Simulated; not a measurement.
MnPt (L1₀ or tetragonal B2, space group No. 123) is relaxed with DFT-PBE with PAW potentials. What lattice parameters of the conventional cell result?

a = 2.806 Å, c = 3.717 Å.

These are the values of the symmetrised cell.

Space group P4/mmm (L1₀ or tetragonal B2). The workflow started from an entry of the Crystallography Open Database (COD). Its standing as an ambient phase is unchecked. Symmetry was held in the PBE relaxation, as lowered by the spin order; whether a distortion lowers the energy is not shown. The final state is antiferromagnetic, chosen from 5 collinear starts compared on coarse meshes (ties went to the first, and starts can fall back to one state), not a proven ground state. Axis ratios of metals converge slowly with the k-mesh, so a and c are less sure than the volume. Scalar-relativistic: spin–orbit coupling is off unless named, which matters more the heavier the elements.

Potentials: the later of the program's two PAW sets.
